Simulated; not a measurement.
All numbers below come from DFT PBE, scalar-relativistic, plane waves, PAW. Settings: cutoff 420 eV, Γ-centred meshes spaced at most about 0.3 Å⁻¹, and about 0.25 Å⁻¹ or finer for metals (2π included), Gaussian smearing. No spin polarisation.

These are static total energies at zero pressure.

Compare these two cells of YbY2C, each relaxed at this level.

1.

```xyz
4
Lattice="3.6175 0.0000 0.0000 -1.8087 3.1328 0.0000 0.0000 0.0000 9.2407" Properties=species:S:1:pos:R:3 pbc="T T T"
Yb    0.0000    0.0000    4.6204
Y     1.8087    1.0443    7.9002
Y     0.0000    2.0886    1.3405
C     0.0000    0.0000    0.0000
```

2.

```xyz
4
Lattice="3.5356 0.0000 0.0000 -1.7678 3.0619 0.0000 0.0000 0.0000 9.6796" Properties=species:S:1:pos:R:3 pbc="T T T"
Yb    1.7678    1.0206    0.0000
Y     1.7678    1.0206    3.4014
Y     1.7678    1.0206    6.2782
C     0.0000    0.0000    4.8398
```

Question: Which is lower in energy, and by how much?

Answer: Cell 1 is lower, by 0.33 eV/atom. Cell 1 has space group P-3m1 (No. 164), 26.2 Å³/atom and no gap on its mesh; cell 2 has space group P-6m2 (No. 187), 26.2 Å³/atom and no gap. In cell 1, Yb has 6 Yb at 3.62 Å and 6 Y at 3.89 Å; Y has 3 C at 2.48 Å, 3 Y at 3.40 Å, 6 Y at 3.62 Å and 3 Yb at 3.89 Å; C has 6 Y at 2.48 Å. In cell 2, Yb has 2 Y at 3.40 Å and 6 Yb at 3.54 Å; around Y lie 3 C at 2.50 Å, 1 Y at 2.88 Å, 1 Yb at 3.40 Å and 6 Y at 3.54 Å; C has 6 Y at 2.50 Å. Both come from invented guesses.

The 4f shell of Yb is treated without a Hubbard U. Cells relaxed within their symmetry can be saddle points.
